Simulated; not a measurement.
Consider the following.

Rb2LiMoF6 (space group Fm-3m)

```xyz
10
Lattice="0.0000 4.1635 4.1635 4.1635 0.0000 4.1635 4.1635 4.1635 0.0000" Properties=species:S:1:pos:R:3 pbc="T T T"
Rb     6.2452     6.2452     6.2452
Rb     2.0817     2.0817     2.0817
Li     4.1635     4.1635     4.1635
Mo     0.0000     0.0000     0.0000
F      2.0622     4.1635     4.1635
F      6.2647     4.1635     4.1635
F      4.1635     2.0622     4.1635
F      4.1635     6.2647     4.1635
F      4.1635     4.1635     2.0622
F      4.1635     4.1635     6.2647
```

The volume is varied about the relaxed value V₀ at fixed cell shape. The atoms relax within the cell's symmetry.

These are r2SCAN (plane waves to 500 eV, PAW, scalar-relativistic) values and carry that method's errors. k mesh 10×10×10 (Γ-centred), Fermi-Dirac smearing 0.05 eV. The energy includes the smearing's −TS. Stress and pressure are positive under compression. Rb2LiMoF6 is run spin-polarised and with no Hubbard U. Rb2LiMoF6 was relaxed with its symmetry unable to fall. Relaxed Rb2LiMoF6 ends ferromagnetic. This structure of Rb2LiMoF6 comes from the Materials Project and wasn't matched to a measured cell, so whether it has been observed is unchecked. The magnetic order is the one the run started from; other orders were not tried. ΔE is measured from the relaxed starting cell.

The scan covers V/V₀ from 0.840 to 1.160 in 9 points.

What is the fitted pressure derivative B₀′?

5.6.

What bulk modulus B₀ follows from a third-order Birch-Murnaghan fit?

48.8 GPa.

(Under strain, the slope of the energy per volume gives the stress and its curvature an elastic modulus.)
